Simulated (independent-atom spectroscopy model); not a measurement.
**Microprobe k-ratios of Er₃Ir**

Material: Er₃Ir, density 11.239 g/cm³ (from a DFT-relaxed cell). Simulated microprobe data: single-scattering Monte Carlo (8000 tracks, Dirac elastic cross sections, Joy-Luo stopping), k-ratios against notional pure-element standards, absorption on the way out, no fluorescence or Coster-Kronig feeding. H to Be give no line.

Beam 15 keV at normal incidence, take-off angle 52.5°.

```tsv
line	mass share (%)	k-ratio	k / mass fraction	escaping fraction	mean depth (nm)
Er Lα	72.3	0.725	1.00	0.97	110
Ir Mα	27.7	0.192	0.69	0.56	160
```

Run: 0.56 s of CPU time on 1 thread of Intel(R) Xeon(R) Processor @ 2.60GHz (shared host), peak memory 0.87 GiB. The time includes the standards where they had not yet been cached.
